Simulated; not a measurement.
NbB2:
```yaml
crystal:
  lattice:
    - [-1.61590, 1.61590, 3.05496]
    - [1.61590, -1.61590, 3.05496]
    - [1.61590, 1.61590, -3.05496]
  atoms:
    - { symbol: Nb, position: [0.00000, 0.00000, 0.00000] }
    - { symbol: B, position: [0.36950, 0.36950, 0.00000] }
    - { symbol: B, position: [0.63050, 0.63050, 0.00000] }
```

Relaxed with PBEsol. Special points in fractions of this cell's reciprocal vectors: Γ (0.000, 0.000, 0.000); X (0.000, 0.000, 0.500); P (0.250, 0.250, 0.250); N (0.000, 0.500, 0.000); M (0.500, 0.500, -0.500); S (0.320, 0.680, -0.320); S0 (-0.320, 0.320, 0.320); R (-0.140, 0.140, 0.500); G (0.500, 0.500, -0.140).

List the band energies nearest the Fermi level at these points for PBEsol with spin–orbit coupling (plane waves, PAW).

In eV from the Fermi level; about four levels below and three above (degenerate sets whole), none deeper than 8.9 eV; points with the same levels are listed once.

```csv
k,below,above
Γ,-1.74 -1.74 -1.69 -1.69,1.06 1.06 1.42 1.42 1.42 1.42
X,-1.99 -1.99 -0.62 -0.62,0.17 0.17 3.61 3.61
P,-0.21 -0.21 -0.10 -0.10,0.26 0.26 3.61 3.61
N,-3.43 -3.43 -1.97 -1.97,0.86 0.86 1.45 1.45
M,-0.70 -0.70 -0.37 -0.37,1.74 1.74 1.77 1.77
S,-3.10 -3.10 -1.91 -1.91,1.58 1.58 2.05 2.05
R,-2.22 -2.22 -0.46 -0.46,0.44 0.44 3.18 3.18
```

Space group I4/mmm (MoSi2 or CaC2 type). A made-up cell: these elements were put on the sites of a structure type; neither database checked (COD, Materials Project) lists it. COD files the formula under space group No. 191, so this cell is another polymorph or a model. Its standing as an ambient phase is unchecked. Symmetry was held in the PBEsol relaxation; of distortions, only those at the zone centre were tested. The run is not spin-polarised.

Potentials: the earlier of the program's two PAW sets. The files were generated under PBE; for other functionals the program regenerates the frozen cores, and for LDA and PBEsol the local potential too.
